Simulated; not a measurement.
ScTi$_{3}$C:
```xyz
5
Lattice="4.3087 0.0000 0.0000 0.0000 4.3087 0.0000 0.0000 0.0000 4.3087" Properties=species:S:1:pos:R:3 pbc="T T T"
Sc     0.0000     0.0000     0.0000
Ti     0.0000     2.1543     2.1543
Ti     2.1543     0.0000     2.1543
Ti     2.1543     2.1543     0.0000
C      2.1543     2.1543     2.1543
```

Relaxed with r²SCAN. Special points in fractions of this cell's reciprocal vectors: Γ (0.000, 0.000, 0.000); X (0.000, 0.500, 0.000); M (0.500, 0.500, 0.000); R (0.500, 0.500, 0.500).

Question: List the band energies nearest the Fermi level at these points for plane-wave PAW r²SCAN.

Answer: In eV from the Fermi level; about four levels below and three above (degenerate sets whole), none deeper than 8.9 eV; points with the same levels are listed once.

```csv
k,below,above
Γ,-1.54 -1.54 -1.54 -1.31 -1.31 -1.31,1.21 1.21 1.21
X,-0.37 -0.28 -0.28 -0.01,1.22 2.02 2.02
M,-0.96 -0.96 -0.27 -0.11,0.01 0.01 0.55
R,-2.14 -0.40 -0.40 -0.40,0.30 0.30 0.30
```

Space group Pm-3m (anti-perovskite). The start of the workflow was typed in or built on a structure type; neither database checked (COD, Materials Project) lists it. Its standing as an ambient phase is unchecked. Symmetry was held in the r²SCAN relaxation; whether a distortion lowers the energy is not shown. The run is not spin-polarised.

Potentials: the earlier of the program's two PAW sets. The files were generated under PBE; for other functionals the program regenerates the frozen cores, and for LDA and PBEsol the local potential too.
